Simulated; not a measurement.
Values for one crystal, relaxed and computed with plane-wave PAW PBEsol; other levels are named.

| Item | Result |
|---|---|
| Volume per atom | 15.63 Å³ |
| Electronic character | metallic (no gap) |
| Pressure derivative B′ | 4.1 |
| Zone-centre stability | unstable, softest mode 204i cm⁻¹ |
| Bulk modulus (Birch–Murnaghan fit) | 255 GPa |
| Mechanical stability | unstable (C has a negative eigenvalue) |
| Highest zone-centre frequency | 203 cm⁻¹ |

Q: Which of these materials gives this?
(A) Mo, P6/mmm (Mo on 1a, Mo on 2d)
(B) Ag, P6/mmm (Ag on 2e, Ag on 2d, Ag on 3f)
(C) Mg, P6/mmm (Mg on 2e, Mg on 2d, Mg on 3f)
(D) Ta, hcp (Mg type)

A: A, Mo, P6/mmm (Mo on 1a, Mo on 2d)

The start of the workflow was typed in or built on a structure type; neither database checked (COD, Materials Project) lists it. It is not the phase usual at ambient conditions (space group No. 229). The PBEsol relaxation kept the symmetry of its start. The run is not spin-polarised. As this level gives no gap, phonon frequencies hold no LO–TO term and depend on the k-mesh and smearing (Fermi–Dirac, 0.1 eV here). Spin–orbit coupling is left out wherever it is not named.

Potentials: the earlier of the program's two PAW sets. The files were generated under PBE; for other functionals the program regenerates the frozen cores, and for LDA and PBEsol the local potential too.
